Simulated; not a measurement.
Values for one crystal, relaxed and computed with PBE (plane waves, PAW); other levels are named.

| Quantity | Value |
|---|---|
| Volume per atom | 15.51 Å³ |
| Electronic character | metallic (no gap) |
| Density of states at the Fermi level | 0.45 states/eV per atom (mean over ±0.08 eV) |
| Formation energy from the elements (no fitted shifts) | -0.089 eV/atom |

Problem. Pick the material that matches.
A) MoPt, rock salt
B) ZrMo, CsCl type
C) Ga2Mo, Fddd (Ga on 16f, Mo on 8b)
D) GaCo, CsCl type

Solution. C, Ga2Mo, Fddd (Ga on 16f, Mo on 8b)

The start of the workflow was typed in or built on a structure type; neither database checked (COD, Materials Project) lists it. Whether it is the stable phase at ambient conditions was not checked. The cell was relaxed with PBE under the symmetry of its start; its stability against distortions is not shown here. No spin polarisation was allowed. The references are the lowest solids computed at this level, not always the standard phases. Spin–orbit coupling is left out wherever it is not named.

Potentials: the earlier of the program's two PAW sets.
